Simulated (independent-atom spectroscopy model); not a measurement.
# RbVCl₃: X-ray fluorescence

Material: RbVCl₃, density 3.129 g/cm³ (from a cell in the Crystallography Open Database). Calculated with the Sherman equation for a thick sample under monochromatic light: primary fluorescence only, ideal detector. Only a fixed set of main lines is modelled (Kα, Kβ; from Sc Lℓ, Lη, Lα, Lβ1-4,6,15, Lγ1-3; from Gd Mα and Mβ, which are rough), and Siegbahn partners within 80 eV are merged at their weighted mean. Lines under 1 keV or 0.3 % are left out.

Conditions: 17.479 keV photons, incidence 90°, take-off 30° from the surface.

```
energy (keV)  assignment  relative intensity  depth (μm)
       4.950     V Kα1,2                 1.1         4.6
      13.375    Rb Kα1,2               100.0          31
      14.958    Rb Kβ1,3                18.6          37
      15.185      Rb Kβ2                 2.2          38
```

The depth is the 1/e sampling depth of each line in this geometry.

No peak is listed for Cl: its lines are not excited, lie outside the range or fall under the cut.
